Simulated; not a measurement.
CsF:
```xyz
2
Lattice="0.0000 2.9781 2.9781 2.9781 0.0000 2.9781 2.9781 2.9781 0.0000" Properties=species:S:1:pos:R:3 pbc="T T T"
Cs     0.0000     0.0000     0.0000
F      2.9781     2.9781     2.9781
```

Cartesian axes are those of the cell as given.

**Question.** Give the high-frequency dielectric tensor and the Born effective charge tensors of the independent atoms from DFPT, plane-wave PAW PBEsol.

**Answer.** 
ε∞:
```
2.42  0.00  0.00
0.00  2.42  0.00
0.00  0.00  2.42
```
Z* of atom 1 (Cs), rows: field, columns: displacement, in e:
```
1.33  0.00  0.00
0.00  1.33  0.00
0.00  0.00  1.33
```
Z* of atom 2 (F), rows: field, columns: displacement, in e:
```
-1.33   0.00   0.00
 0.00  -1.33   0.00
 0.00   0.00  -1.33
```

Space group Fm-3m (rock salt). Symmetry was held in the PBEsol relaxation. Scalar-relativistic: spin–orbit coupling is off unless named, which matters more the heavier the elements.

Potentials: the later of the program's two PAW sets.
